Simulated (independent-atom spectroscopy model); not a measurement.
Calculated for a thin film: kinematic factor at the mean atomic weight, Rutherford cross section in the laboratory frame with L'Ecuyer screening, area = atoms × cross section. Energy loss, isotope splitting and nuclear resonances are left out, resolution is ideal, and atoms about as light as the ion give no peak. Conditions: 0.3 MeV ¹H ions, scattering angle 170°.

Task: Which composition gives this spectrum?

| energy (keV) | relative intensity |
| --- | --- |
| 280.2 | 61.3 |
| 292.9 | 100.0 |

In this model the signal per atom, relative to the largest, is 0.175 for the peak at 280.2, 1.00 for the peak at 292.9.

A. ErNi₂
B. Er₃Ni₂
C. Er₃Ni
D. Er₂Ni₇

Result: D. Assignments: 280.2 Ni, 292.9 Er. Intensity over signal per atom gives Ni 61.3/0.175 ≈ 350, Er 100.0/1.00 ≈ 100, in the ratio 7 : 2.
